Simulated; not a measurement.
**Question.** Each is relaxed and computed with r²SCAN in a plane-wave PAW code. Which is the only one with a gap?
A) NiC, rock salt
B) BP, rock salt
C) SrO, rock salt
D) SiC, rock salt

**Answer.** C, SrO, rock salt. SrO: gap 3.80 eV (indirect); BP: metal; NiC: metal; SiC: metal. Typed or built starts, not in the databases checked: BP, rock salt; NiC, rock salt. Not the usual ambient phase: BP, rock salt; SiC, rock salt. Began spin-polarised and lost the moments: NiC, rock salt. All cells were relaxed under the symmetry of their starts (and spin orders); stability against distortions was not tested throughout. Scalar-relativistic: spin–orbit coupling is off unless named, which matters more the heavier the elements.

Potentials: the earlier of the program's two PAW sets. The files were generated under PBE; for other functionals the program regenerates the frozen cores, and for LDA and PBEsol the local potential too.
